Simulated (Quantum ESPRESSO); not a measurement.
Field gradients of Na₂Te from PBE PAW (JTH datasets; density from pw.x of a modified build of Quantum ESPRESSO, gradients reconstructed from it by a script), 30 Ha, k-mesh 5×5×5 through Γ:

```xyz
3
Lattice="0.0000 3.6511 3.5967 3.6511 0.0000 3.5967 3.6511 3.6511 0.0000" Properties=species:S:1:pos:R:3 pbc="T T T"
Na     1.8256     1.8256     1.7983
Na     5.4767     5.4767     5.3950
Te     0.0000     0.0000     0.0000
```
The cell was made here from a computed Materials Project entry: strained by -1 % along the cube axis and by +0.5 % across it, atoms relaxed (PBE without dispersion, pw.x of Quantum ESPRESSO, symmetry kept). The parent is Na2Te in Fm-3m; whether this form has been observed was not checked. Stability against distortions was not tested.

Vzz is the sum of three terms, each taken along its main axis: the smooth valence density, the ions (nucleus and frozen core) with the augmentation charges of all other spheres, and the all-electron minus smooth density in the atom's own sphere. The split hangs on the datasets.  Cores are frozen. Te had no test against all-electron runs. Spin–orbit coupling is left out, a limit on Te.

```tsv
site	smooth valence density	ions and other spheres	own sphere	Vzz (a.u.)
Te (atom 3)	0.002	-0.003	?	?
```

Question: Some entries are withheld; supply them.

Answer: 
- Te (atom 3), own sphere: -0.063
- Te (atom 3), Vzz (a.u.): -0.063
